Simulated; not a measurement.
PbS:
```yaml
crystal:
  lattice:
    - [0.00000, 3.27158, 3.27158]
    - [3.27158, 0.00000, 3.27158]
    - [3.27158, 3.27158, 0.00000]
  atoms:
    - { symbol: S, position: [0.25000, 0.25000, 0.25000] }
    - { symbol: Pb, position: [0.00000, 0.00000, 0.00000] }
```

Plane-wave PAW PBEsol gives a gap of 0.63 eV without spin–orbit coupling, maximum at W, minimum at X.

### Question
What happens when spin–orbit coupling is switched on?

### Answer
The gap drops by 0.09 eV, to 0.54 eV; maximum at W, minimum on the W–X line, 92 % of the way from W.

Space group F-43m (zinc blende). The start of the workflow was typed in or built on a structure type; neither database checked (COD, Materials Project) lists it. It is not the phase usual at ambient conditions (space group No. 225). The PBEsol relaxation kept the symmetry of its start. At this level the phase is mechanically unstable.

Potentials: the earlier of the program's two PAW sets. The files were generated under PBE; for other functionals the program regenerates the frozen cores, and for LDA and PBEsol the local potential too.
